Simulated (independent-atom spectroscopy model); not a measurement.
## X-ray reflectivity of ZnSe / SrTiO₃

Simulated: specular X-ray reflectivity by Parratt recursion with Névot-Croce roughness and Henke factors; no beam divergence or background; θ is the grazing angle of incidence, not 2θ. Photon energy 8047.8 eV; layers from the top.

```csv
layer,density (g/cm³),thickness (nm),roughness of its top (nm)
ZnSe,4.6,24.4,0.55
SrTiO₃,5.12,substrate,0.54
```

```
θ (°)  log₁₀ R
 0.09    -0.01
 0.13    -0.01
 0.17    -0.02
 0.21    -0.03
 0.25    -0.05
 0.29    -0.15
 0.33    -0.70
 0.37    -1.29
 0.41    -1.78
 0.45    -1.65
 0.49    -1.91
 0.53    -2.38
 0.57    -2.38
 0.61    -2.33
 0.65    -2.57
 0.69    -2.95
 0.73    -2.93
 0.77    -2.85
 0.81    -3.02
 0.85    -3.37
 0.89    -3.42
 0.93    -3.30
 0.97    -3.38
 1.01    -3.69
 1.05    -3.87
 1.09    -3.73
 1.13    -3.72
 1.17    -3.96
 1.21    -4.25
 1.25    -4.16
 1.29    -4.07
 1.33    -4.21
 1.37    -4.52
 1.41    -4.60
 1.45    -4.45
 1.49    -4.48
 1.53    -4.73
 1.57    -4.98
 1.61    -4.85
 1.65    -4.78
 1.69    -4.94
 1.73    -5.25
 1.77    -5.28
 1.81    -5.13
 1.85    -5.18
 1.89    -5.45
 1.93    -5.67
 1.97    -5.53
 2.01    -5.48
 2.05    -5.65
 2.09    -5.96
 2.13    -5.97
 2.17    -5.82
 2.21    -5.89
 2.25    -6.17
 2.29    -6.38
 2.33    -6.23
 2.37    -6.18
 2.41    -6.36
 2.45    -6.68
```

The reflectivity stays below one half from 0.33° on. Away from its ends the grid shows 12 minima deeper than 0.02 in log₁₀ R, and log₁₀ R is -6.7 at 2.45°.
